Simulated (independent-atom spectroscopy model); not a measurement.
Electron backscattering and penetration of Li₃Mn₇O₁₆

Material: Li₃Mn₇O₁₆, density 3.942 g/cm³ (from a DFT-relaxed cell). Monte Carlo simulation with 6000 electron tracks, free-atom Dirac elastic cross sections and the Joy-Luo stopping power; no straggling, secondaries or channelling.

Beam tilt 60° from the normal.

```
beam (keV)  backscatter coefficient  mean exit energy / beam energy  depth holding 99 % of tracks (nm)  median deposition depth (nm)  radius holding 90 % of exits (nm)
         7                     0.40                            0.72                                340                            87                                240
        30                     0.43                            0.74                               4000                          1100                               2900
        50                     0.42                            0.74                               9600                          2700                               7000
```

Run: 2.0 s of CPU time on 1 thread of Intel(R) Xeon(R) Processor @ 2.60GHz (shared host), peak memory 0.87 GiB.
